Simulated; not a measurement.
A model phase of ZnS is cubic.

Simulated powder pattern, Ag Kα, λ = 0.560885 Å (kinematic, ideal powder, no thermal factors, no anomalous dispersion; the 18 strongest lines at most, above 1 %, up to 2θ = 30°):

```json
[
 {"2θ (°)": "11.06", "I/Imax (%)": "25"},
 {"2θ (°)": "12.78", "I/Imax (%)": "100"},
 {"2θ (°)": "18.11", "I/Imax (%)": "74"},
 {"2θ (°)": "21.27", "I/Imax (%)": "14"},
 {"2θ (°)": "22.22", "I/Imax (%)": "26"},
 {"2θ (°)": "25.72", "I/Imax (%)": "12"},
 {"2θ (°)": "28.07", "I/Imax (%)": "4.9"},
 {"2θ (°)": "28.81", "I/Imax (%)": "33"}
]
```

**Question.** Assign Miller indices and find the cell.

**Answer.** With 1/d² = (h² + k² + l²)/a², the values of sin²θ stand in the ratios 3 : 4 : 8 : 11 : 12 : 16 : 19 : 20. Centring F, a = 5.0406 Å, b = 5.0406 Å, c = 5.0406 Å, α = 90.00°, β = 90.00°, γ = 90.00°. Lines: 11.06° (111), 12.78° (200), 18.11° (220), 21.27° (311), 22.22° (222), 25.72° (400), 28.07° (331), 28.81° (420). The structure behind the pattern has space group Fm-3m (No. 225); the lines alone need not fix it.

The structure was relaxed: r2SCAN+D4, not spin-polarised. This is a model phase: the elements were set into a structure type, and it need not exist. Worked out with spglib and pymatgen to 0.01 Å.
